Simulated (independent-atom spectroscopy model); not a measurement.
Model calculation of the refractive index n = 1 − δ + i β from Henke atomic scattering factors, independent atoms; the tables cover 30 eV to 30 keV.

The intended calculation: LaSbO₄, density 6.094 g/cm³, photon energy 9251.7 eV.

Question: This was typed. What does the program do?

```yaml
formula: LaSbO4
density: 6.094   # g/cm3
photon_energy: 45000   # eV
```

Answer: It refuses the input: photon energy outside the tables. The typed 45000 eV is above 30 keV. The sound input gives δ = 1.274e-05 and β = 1.126e-06.
